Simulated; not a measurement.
Ta$_{2}$CF$_{2}$:
```yaml
crystal:
  lattice:
    - [3.20698, 0.00000, 0.00000]
    - [-1.60349, 2.77733, 0.00000]
    - [0.00000, 0.00000, 36.00000]
  atoms:
    - { symbol: F, position: [0.33333, 0.66667, 0.43087] }
    - { symbol: Ta, position: [0.66667, 0.33333, 0.46978] }
    - { symbol: C, position: [0.00000, 0.00000, 0.50000] }
    - { symbol: Ta, position: [0.33333, 0.66667, 0.53022] }
    - { symbol: F, position: [0.66667, 0.33333, 0.56913] }
```
The layer is periodic in x and y and isolated along z.

In-plane strain on the PBE-relaxed layer, atoms relaxed; plane-wave PAW PBE. Strained cells keep their symmetry and size, so buckling under compression is not allowed; words on stability below refer to the unstrained layer.

```csv
strain x / y (%),ΔE (meV/atom),tension xx (N/m),tension yy (N/m),thickness (Å),work function (eV)
-4 / -4,42.3,-10.36,-10.36,5.21,3.90
-2 / -2,10.2,-4.75,-4.75,5.09,3.86
-1 / 0,0.9,-1.63,-0.68,5.00,3.86
0 / 0,0.0,-0.01,-0.01,4.98,3.86
1 / 0,0.8,1.38,0.65,4.95,3.87
2 / 2,8.2,3.34,3.34,4.86,3.87
4 / 4,27.0,4.61,4.61,4.74,3.87
```

Space group P-3m1 (M2XT2 MXene (fcc sites)-type). The layer was typed in or built on a layer type; whether it exists free-standing was not checked. The cell was relaxed with PBE under the symmetry of its start; its stability against distortions is not shown here. The run is not spin-polarised. Scalar-relativistic: spin–orbit coupling is off unless named, which matters more the heavier the elements.

Potentials: the later of the program's two PAW sets.
